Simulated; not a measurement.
# Energy ranking of Zn2SnN structures

The calculation used DFT PBE, scalar-relativistic, plane waves, PAW. Settings: cutoff 420 eV, Γ-centred meshes spaced at most about 0.3 Å⁻¹, and about 0.25 Å⁻¹ or finer for metals (2π included), Gaussian smearing. No spin polarisation.

The zero of energy is the elements' standard structures at the same level (N₂ as a molecule); no fitted shifts are applied. The references include grey tin.

These are static total energies at zero pressure. Larger cells and other orderings weren't all tried, so the list isn't exhaustive. For metals, differences of a few meV/atom aren't resolved. In P-4m2, P3m1 at 18.3 Å³/atom, R-3m, P3m1 at 19.1 Å³/atom, P-6m2 and others an odd number of electrons in the primitive cell allows no gap without spin; a larger cell or a magnetic state could open one.

Invented guesses were relaxed alike, and ends that match in structure were merged. ΔE counts from the first row. Coordination counts Sn or Zn atoms around N (for each partner element, those within 1.25 times its shortest distance or 1.15 times the sum of covalent radii, where it is the nearest in units of that sum or under 1.3; the shortest distance is added where it exceeds 1.18 times the sum of covalent radii). The ends were matched against large subsets of the Crystallography Open Database and the Materials Project, so a missing match doesn't prove that a structure is unreported.

```csv
#,reached from,type and space group,atoms,Å³/atom,coordination,ΔE (meV/atom),gap on mesh (eV),in databases
1,GaAgSe2 type (P-4m2),P-4m2 (No. 115),4,18.6,N 4,0,0.00,no match
2,a cell proposed by chemical analogy,I-42d (No. 122),8,18.7,N 4,7,0.00,no match
3,AlGaN2 type (P3m1),P3m1 (No. 156),4,18.3,N 4,27,0.00,no match
4,a cell proposed by chemical analogy,R-3m (No. 166),4,15.9,N 6,63,0.00,no match
5,a cell proposed by chemical analogy,"MAX phase (211), P6_3/mmc (No. 194)",8,16.0,N 6,67,0.00,no match
6,random cell,P3m1 (No. 156),4,19.1,N 4,103,0.00,no match
7,random cell,P-6m2 (No. 187),4,15.9,N 6,190,0.00,no match
8,GaNi2Pt type (P4/mmm),P4/mmm (No. 123),4,17.0,N 4,498,0.00,no match
9,Li2NiN type (P6/mmm),P6/mmm (No. 191),4,19.1,N 8 from 2.4 Å,584,0.00,no match
10,random cell,P6/mmm (No. 191),4,21.2,N 2,692,0.00,no match
11,AgSbTe2 type (P4/mmm),P4/mmm (No. 123),4,17.4,N 6 from 2.6 Å,862,0.00,no match
12,TiOF2 type (P4/mmm),P4/mmm (No. 123),4,34.6,N 2,905,0.00,no match
13,SrCuO2 type (P4/mmm),P4/mmm (No. 123),4,18.6,N 8 from 2.9 Å,1202,0.00,no match
```

The lowest: Space group P-4m2 (No. 115), tetragonal, a = 3.353 Å, c = 6.613 Å. Zn has 2 N at 1.94 Å, 2 Sn at 2.88 Å, 4 Zn at 3.06 Å and 4 Zn at 3.35 Å; around Sn lie 4 Zn at 2.88 Å and 4 Sn at 3.35 Å; N is surrounded by 4 Zn at 1.94 Å. Its energy over the elements is +0.19 eV/atom. A positive value: parting into the elements would lower its energy. An observed structure of this formula, if there is one, may be missing.

```
Zn Sn N
1.0
     3.35287    0.00000    0.00000
     0.00000    3.35287    0.00000
     0.00000    0.00000    6.61340
Zn Sn N
2 1 1
Cartesian
  0.0000 1.6764 2.3375
  1.6764 0.0000 4.2759
  0.0000 0.0000 0.0000
  1.6764 1.6764 3.3067
```

The second: Space group I-42d (No. 122), tetragonal, a = 5.890 Å, c = 8.637 Å. Zn is surrounded by 2 N at 1.93 Å, 2 Sn at 2.96 Å and 6 Zn at 3.13–3.20 Å; around Sn lie 4 Zn at 2.96 Å; around N lie 4 Zn at 1.93 Å. Counting Sn or Zn atoms around N, the first and the second both have N 4. Cells relaxed within their symmetry can be saddle points.

```yaml
crystal:
  lattice:
    - [-2.94524, 2.94524, 4.31856]
    - [2.94524, -2.94524, 4.31856]
    - [2.94524, 2.94524, -4.31856]
  atoms:
    - { symbol: Zn, position: [0.98044, 0.12500, 0.35544] }
    - { symbol: Zn, position: [0.76956, 0.62500, 0.64456] }
    - { symbol: Zn, position: [0.37500, 0.01956, 0.14456] }
    - { symbol: Zn, position: [0.87500, 0.23044, 0.85544] }
    - { symbol: Sn, position: [0.25000, 0.75000, 0.50000] }
    - { symbol: Sn, position: [0.50000, 0.50000, 0.00000] }
    - { symbol: N, position: [0.00000, 0.00000, 0.00000] }
    - { symbol: N, position: [0.75000, 0.25000, 0.50000] }
```

Some candidate types were left out of the draw beforehand, so a known form may be missing.
